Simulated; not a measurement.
The relaxed structure here is a generated cell of MoRu: the first start was made by placing the elements on the sites of a structure type, and the end was not matched to a known phase here, so it may be hypothetical.

The end point of a relaxation of MoRu. Space group Pbcm (No. 57). Level of theory: PBE (plane waves to 420 eV, PAW, scalar-relativistic).

```cif
data_Mo4Ru4
_chemical_formula_sum 'Mo4 Ru4'
_space_group_name_H-M_alt 'P 1'
_space_group_IT_number 1
_cell_length_a 5.58289
_cell_length_b 4.78817
_cell_length_c 4.44358
_cell_angle_alpha 90.000
_cell_angle_beta 90.000
_cell_angle_gamma 90.000
loop_
_space_group_symop_operation_xyz
  'x, y, z'
loop_
_atom_site_label
_atom_site_type_symbol
_atom_site_fract_x
_atom_site_fract_y
_atom_site_fract_z
_atom_site_occupancy
Mo1 Mo 0.36649 0.56951 0.25000 1
Mo2 Mo 0.36649 0.93049 0.75000 1
Mo3 Mo 0.63351 0.06951 0.25000 1
Mo4 Mo 0.63351 0.43049 0.75000 1
Ru1 Ru 0.87496 0.58563 0.25000 1
Ru2 Ru 0.87496 0.91437 0.75000 1
Ru3 Ru 0.12504 0.08563 0.25000 1
Ru4 Ru 0.12504 0.41437 0.75000 1
```

```json
{
 "volume_per_atom": "14.85 Å³",
 "density": "11.02 g/cm³",
 "band_gap": "zero (metallic)",
 "Density of states at the Fermi level": "about 1.3 states/eV/atom (0.05 eV Fermi–Dirac broadening, 9×10×11 k-mesh)",
 "shortest_distances": "Mo–Ru 2.68 Å; Ru–Ru 2.72 Å; Mo–Mo 2.76 Å",
 "k-mesh": "9×10×11"
}
```

Band energies at high-symmetry points (eV from the Fermi level; labels of this space group; no spin-orbit coupling), from −5 eV up to 2.3 eV:

```json
[
 {"point": "Γ", "energies": "-4.75 -4.61 -4.42 -4.19 -3.91 -3.75 -3.53 -3.44 -3.15 -3.06 -2.45 -2.19 -1.98 -1.69 -1.65 -1.64 -1.58 -1.44 -1.08 -0.98 -0.97 -0.82 -0.65 -0.49 -0.13 -0.13 0.29 0.99 1.35 1.50 1.60"},
 {"point": "X", "energies": "-4.71 -4.66 -4.47 -4.12 -3.99 -3.71 -3.58 -3.41 -3.31 -2.94 -2.63 -2.31 -2.31 -2.24 -2.18 -1.99 -1.89 -1.87 -1.72 -1.42 -1.14 -1.12 -0.86 -0.74 -0.59 -0.40 -0.11 0.01 0.25 0.51 0.91 1.44 1.59 2.19 2.22 2.34"},
 {"point": "S", "energies": "-4.73 -4.73 -4.50 -4.50 -4.20 -4.20 -3.95 -3.95 -3.86 -3.86 -3.56 -3.56 -3.13 -3.13 -2.68 -2.68 -2.23 -2.23 -1.62 -1.62 -1.30 -1.30 -1.29 -1.29 -1.16 -1.16 -0.37 -0.37 0.10 0.10 1.07 1.07 1.43 1.43 1.71 1.71"},
 {"point": "Y", "energies": "-4.58 -4.58 -4.56 -4.56 -4.28 -4.28 -3.15 -3.15 -2.58 -2.58 -1.85 -1.85 -1.62 -1.62 -1.43 -1.43 -1.14 -1.14 -1.06 -1.06 -0.83 -0.83 -0.28 -0.28 0.10 0.10 0.46 0.46 0.93 0.93"},
 {"point": "Z", "energies": "-4.31 -4.31 -4.30 -4.30 -3.68 -3.68 -2.92 -2.92 -2.77 -2.77 -2.15 -2.15 -1.78 -1.78 -1.74 -1.74 -1.68 -1.68 -1.58 -1.58 -0.39 -0.39 -0.30 -0.30 0.14 0.14 1.00 1.00 1.65 1.65 1.79 1.79"},
 {"point": "U", "energies": "-4.45 -4.45 -4.39 -4.39 -4.14 -4.14 -3.76 -3.76 -3.25 -3.25 -3.15 -3.15 -3.03 -3.03 -2.89 -2.89 -2.21 -2.21 -2.06 -2.06 -1.68 -1.68 -1.53 -1.53 -1.19 -1.19 -0.17 -0.17 0.05 0.05 0.50 0.50 0.90 0.90 1.62 1.62"},
 {"point": "R", "energies": "-4.68 -4.68 -4.68 -4.68 -4.30 -4.30 -4.30 -4.30 -3.30 -3.30 -3.30 -3.30 -2.52 -2.52 -2.52 -2.52 -1.97 -1.97 -1.97 -1.97 -1.28 -1.28 -1.28 -1.28 -0.51 -0.51 -0.51 -0.51 0.23 0.23 0.23 0.23 1.93 1.93 1.93 1.93"},
 {"point": "T", "energies": "-4.42 -4.42 -4.42 -4.42 -3.68 -3.68 -3.68 -3.68 -3.02 -3.02 -3.02 -3.02 -1.46 -1.46 -1.46 -1.46 -0.63 -0.63 -0.63 -0.63 0.18 0.18 0.18 0.18 1.02 1.02 1.02 1.02 1.88 1.88 1.88 1.88"}
]
```

No spin polarisation in the result.

The run could not lose the symmetry of its start: the end is stationary, and may be a saddle point rather than a minimum.
